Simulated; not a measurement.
Cd2SeS as one 4-atom ordering (R-3m) on the rocksalt lattice, relaxed with r2SCAN, was run under altered settings. All numbers are computed, without spin polarisation but where a row says otherwise.

```yaml
crystal:
  lattice:
    - [1.96948, 1.13708, 6.43184]
    - [-1.96948, 1.13708, 6.43184]
    - [0.00000, -2.27416, 6.43184]
  atoms:
    - { symbol: S, position: [0.00000, 0.00000, 0.00000] }
    - { symbol: Se, position: [0.50000, 0.50000, 0.50000] }
    - { symbol: Cd, position: [0.25300, 0.25300, 0.25300] }
    - { symbol: Cd, position: [0.74700, 0.74700, 0.74700] }
```

The base run's other keys:
```yaml
kpoints:
  mp_grid: { grid: [4, 4, 4] }
hamiltonian:
  xc: hse06
scf:
  occupations: { method: fermi_dirac, width: 0.02 }
  n_extra_bands: 5
```

It takes 21 iterations with 1701 plane waves at 420 eV and 13 k points, and leaves a mean stress of +0.24 GPa. The gap over this mesh is 0.622 eV. It ran on 4 threads of Arm Neoverse N1 (shared host).

Outcomes, with energy and stress as changes against the base:
```tsv
setting	outcome	ΔF (meV/atom)	Δ mean stress (GPa)	gap on the mesh (eV)	iterations	wall time
PBE hybrid, exx coeff 0.1, unscreened	converged	–	+1.0	0.326	29	49 s
PBE hybrid, exx coeff 0.5, omega 0.1 1/Å	converged	–	-1.7	2.294	32	53 s
scf.mixing.ndim: 30	converged	0.0	0.0	0.622	21	43 s
```
A dash marks a value that wasn't obtained or can't be compared. Stress is positive in compression. The base took 42 s.

- PBE hybrid, exx coeff 0.1, unscreened. That is 10 % exact exchange, at all ranges, against HSE06's 25 % screened at 0.208 1/Å. The mean stress moves by +1.0 GPa and the gap on the mesh by -0.296 eV (to 0.326). Totals of different functionals aren't comparable.
- PBE hybrid, exx coeff 0.5, omega 0.1 1/Å. That is 50 % exact exchange, screened with ω = 0.1 1/Å, against HSE06's 25 % screened at 0.208 1/Å. The mean stress moves by -1.7 GPa and the gap on the mesh by +1.672 eV (to 2.294). Totals of different functionals aren't comparable. The program warns that on this mesh the truncation of the exchange isn't bounded, so part of the change can be an error of the mesh.

Within 1 meV an atom, 0.1 GPa and 0.005 eV of the base stay: scf.mixing.ndim: 30.

The runs are scalar-relativistic, without spin-orbit coupling.

The stress of a hybrid is loosely converged in these runs.
